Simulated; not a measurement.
## Mg3Se: balancing the decomposition

Computed with DFT PBE, scalar-relativistic, plane waves, PAW. All cells share a 420 eV cutoff and Γ-centred k meshes spaced at most about 0.3 Å⁻¹ (about 0.25 or finer for metals, 2π included). No spin polarisation.

The zero of energy is the elements' standard structures at the same level; no fitted shifts are applied.

All energies are static (0 K, no zero-point motion). The reference form of Se is held partly by dispersion forces, which this level lacks.

A trial structure of Mg3Se (reached from: YMg3 type (P4/mmm), changed on relaxing; relaxed: space group Pm-3m (No. 221), a = 4.461 Å) has a formation energy of -0.223 eV/atom. At its composition the lowest mixture among the elements and 2 reference phases computed alike (others may be missing) consists of these:

| phase | source | ΔE_f (eV/atom) |
| --- | --- | --- |
| Mg (solid) | element | -0.002 |
| MgSe (P6_3mc) | Materials Project | -1.261 |

The lowest database cell of Mg (-0.002) lies slightly below the reference, hence the non-zero entry.

Question: Write the balanced decomposition and find its energy per atom, per formula unit and per mole of formula units.

Answer: Balancing Mg and Se gives Mg3Se → 2 Mg + MgSe. The left side holds 4 atoms, and the products take 2/4 (Mg) and 2/4 (MgSe) of them. The mixture therefore lies at 2/4 × (-0.002) + 2/4 × (-1.261) = -0.632 eV/atom. The reaction energy is -0.632 − (-0.223) = -0.409 eV/atom. Times 4 atoms that is -1.636 eV per Mg3Se, and times 96.485 it is -158 kJ per mole of Mg3Se. Decomposition is downhill, so the trial structure is unstable against this mixture.
